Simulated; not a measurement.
ZrO₂ in space group P2_1/c (No. 14; Zr on 4e, O on 4e, O on 4e), PBEsol (plane waves, PAW). The conduction-band minimum lies at Y2, with 1 equivalent valley. Second derivatives d²E/dk² of the lowest band at one valley (eV·Å²), along Cartesian directions:

```tsv
direction	d²E/dk²
[100]	6.646
[010]	7.921
[001]	1.677
[110]	7.281
[101]	6.656
[011]	4.797
```

Task: Find the principal effective masses, the density-of-states mass and the conductivity mass.

Result: Off-diagonal terms follow from H_xy = H[110] − (H_xx + H_yy)/2, and m*/mₑ = 7.620 eV·Å² over each eigenvalue: 0.96, 0.99, 12. One valley's DOS mass (m₁m₂m₃)^(1/3) = 2.2, conductivity mass 3/(Σ 1/mᵢ) = 1.4 mₑ.

Task: What effective density of states Nc follows at 300 K for parabolic valleys?

Result: Nc = 2.509e19 × 1 × (2.2)^(3/2) ≈ 8.2e19 cm⁻³.

The cell was relaxed with PBEsol under the symmetry of its start. The run is not spin-polarised. Spin–orbit coupling is left out wherever it is not named.

Potentials: the earlier of the program's two PAW sets. The files were generated under PBE; for other functionals the program regenerates the frozen cores, and for LDA and PBEsol the local potential too.

Edges and masses are those of Kohn–Sham bands, whose gap is no quasiparticle gap.
